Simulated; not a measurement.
### Question
NiSb (NiAs type, P6_3/mmc) is relaxed with PBE (plane waves, PAW). What lattice parameters of the conventional cell result?

### Answer
a = 3.974 Å, c = 5.160 Å.

### Question
Is it a metal or does it have a gap at this level?

### Answer
No gap at this level.

The cell was relaxed with PBE under the symmetry of its start. No spin polarisation was allowed. Scalar-relativistic: spin–orbit coupling is off unless named, which matters more the heavier the elements.

Potentials: the later of the program's two PAW sets.
